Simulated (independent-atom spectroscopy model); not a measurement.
## Angle-resolved photoemission from 3.1 nm CdTe on SiO₂

Calculated: angle-resolved photoelectron peak ratio of a uniform film on a substrate, with effective attenuation lengths from TPP-2M inelastic mean free paths (nominal band gaps) corrected for elastic scattering by the single-scattering albedo, Dirac-Hartree-Slater cross sections, magic-angle geometry in the dipole approximation. Angles are from the surface normal. Film CdTe (5.65 g/cm³) on SiO₂ (2.2 g/cm³), photon energy 1486.7 eV, peaks Te 3d5/2 (film) and O 1s (substrate).

Attenuation lengths: 1.55 nm for the film peak in the film, 1.61 nm for the substrate peak in the film and 2.59 nm in the substrate.

The ratio is R = R∞·[1 − exp(−d/(L_f cos θ))]/exp(−d/(L_s cos θ)), with L_f and L_s the first two lengths and R∞ = 1.171 the ratio of the bulk signals, which holds the third.

```
emission angle (°)  film/substrate ratio
                 0                  6.97
                10                  7.21
                20                  8.04
                30                  9.78
                40                  13.5
                45                  16.9
                50                  22.5
                55                  32.8
```
